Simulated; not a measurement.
The relaxed structure here is a generated cell of V: the first start was made by placing the elements on the sites of a structure type, and the end was not matched to a known phase here, so it may be hypothetical. Known forms of V include space group No. 229.

One stationary structure of V. Computed with PBE (plane waves to 420 eV, PAW, scalar-relativistic).

```xyz
2
Lattice="4.2167 0.0000 0.0000 -2.1083 3.6517 0.0000 0.0000 0.0000 2.3398" Properties=species:S:1:pos:R:3 pbc="T T T"
V      0.0000     2.4345     0.0000
V      2.1083     1.2172     0.0000
```

### Question
Find the space group and the Wyckoff positions (tolerance 0.01 Å).

### Answer
Space group P6/mmm (No. 191); a = b = 4.217 Å, c = 2.340 Å, α = β = 90.00°, γ = 120.00°

```json
[
 {"atom": "V", "site": "2c", "symmetry": "-6m2", "x": "0.3333", "y": "0.6667", "z": "0.0000"}
]
```

### Question
Give the shortest distances between elements (the closest pairs, up to four, under 3.6 Å).

### Answer
V–V 2.34 Å.

| Quantity | Value |
|---|---|
| Volume per atom | 18.01 Å³ |
| Density | 4.70 g/cm³ |
| Band gap | no gap (metallic) |
| Density of states at the Fermi level | about 2.1 states/eV/atom (0.05 eV Fermi–Dirac broadening, 13×13×20 k-mesh) |
| Magnetic moment | zero (the starting moments vanished) |

No spin polarisation in the result: the starting moments vanished.

The run could not lower the symmetry of its start; a shaken copy of this end point relaxes with PBE to Im-3m (No. 229), 1.51 eV/atom lower.
